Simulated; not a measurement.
### Question
Volume from LDA minus that from PBE (% of the latter), each on its own relaxed cell (plane waves, PAW; no spin–orbit coupling, no Hubbard U), over 22 phases of the class «crystals with elements from indium on»: what sign and size do you expect?

### Answer
Median -7.1 %; eight in ten lie between -9.2 and -4.7 %, and 0 % are above zero.

Some cases that may be named, with their rank among the 22 from the lowest: BeSnN2, R-3m (Be on 3a, Sn on 3b, N on 6c) -26.1 % (rank 1, but not a like-for-like change: Be ends between six N under LDA and between two under PBE); CdTe, rock salt -9.2 % (rank 3); InAs, zinc blende -7.6 % (rank 11); HfO2, P4_2/nmc (Hf on 2a, O on 4d) -6.7 % (rank 12); W, bcc (W type) -4.4 % (rank 21); Os, hcp (Mg type) -4.0 % (rank 22).

The phases are those computed here (of each formula those with measured values and the lowest at some level), not a balanced benchmark, and neither functional is the truth. Pairs that end in unlike spin orders or unlike minima (c/a over 6 % apart, 30 % for weakly bound crystals), magnets with 4f shells, solids of gases and phases set aside for tests are left out. The c/a test misses BeSnN2, whose two cells are alike in c/a but hold different structures, so its value is an outlier to disregard.

Typed or built starts, not in the databases checked: BeSnN2, R-3m (Be on 3a, Sn on 3b, N on 6c); BeSnN2, R-3m (Sn on 3b, Be on 3a, N on 6c). Not the usual ambient phase: CdTe, rock salt; HfO2, P4_2/nmc (Hf on 2a, O on 4d). Unstable at this level: BeSnN2, R-3m (Be on 3a, Sn on 3b, N on 6c) with LDA. All cells were relaxed under the symmetry of their starts (and spin orders); stability against distortions was not tested throughout. Named crystals with no word on spin ran without spin polarisation. Spin–orbit coupling is left out wherever it is not named.

Potentials: the earlier of the program's two PAW sets. The files were generated under PBE; for other functionals the program regenerates the frozen cores, and for LDA and PBEsol the local potential too.

The program is a plane-wave DFT code.
